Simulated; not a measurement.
Nb2Co3Si: computed property card

Nb₂Co₃Si:
```xyz
12
Lattice="4.8178 0.0000 0.0000 -2.4089 4.1723 0.0000 0.0000 0.0000 7.5005" Properties=species:S:1:pos:R:3 pbc="T T T"
Nb     2.4089     1.3908     7.0451
Nb     0.0000     2.7816     0.4554
Nb     0.0000     2.7816     3.2949
Nb     2.4089     1.3908     4.2056
Co    -1.1832     3.4647     5.6254
Co     3.5921     0.7076     1.8751
Co     1.2257     0.7076     1.8751
Co     1.1832     3.4647     5.6254
Co     0.0000     1.4153     5.6254
Co     2.4089     2.7571     1.8751
Si     0.0000     0.0000     3.7502
Si     0.0000     0.0000     0.0000
```

Space group P6_3/mmc (No. 194); conventional cell a = b = 4.818 Å, c = 7.500 Å, α = β = 90.00°, γ = 120.00°.

Method: r²SCAN in a plane-wave PAW code. Geometry: relaxed at this level of theory. Other levels are named where they apply.

### Cell and energy

| Quantity | Value |
|---|---|
| Volume per atom | 12.56 Å³ |
| Density | 8.61 g/cm³ |
| Formation energy from the elements (no fitted shifts) | -0.35 eV/atom |

### Electronic structure

| Quantity | Value |
|---|---|
| Electronic character | metallic (no gap) |
| Density of states at the Fermi level | 1.1 states/eV per atom (mean over ±0.08 eV) |

The workflow started from a Materials Project entry (that database holds measured and hypothetical structures alike); the Crystallography Open Database copy checked does not list it. Whether it is the stable phase at ambient conditions was not checked. The cell was relaxed with r²SCAN under the symmetry of its start; its stability against distortions is not shown here. No spin polarisation was allowed. The references are the lowest solids computed at this level, not always the standard phases. Spin–orbit coupling is left out wherever it is not named.

Potentials: the later of the program's two PAW sets.
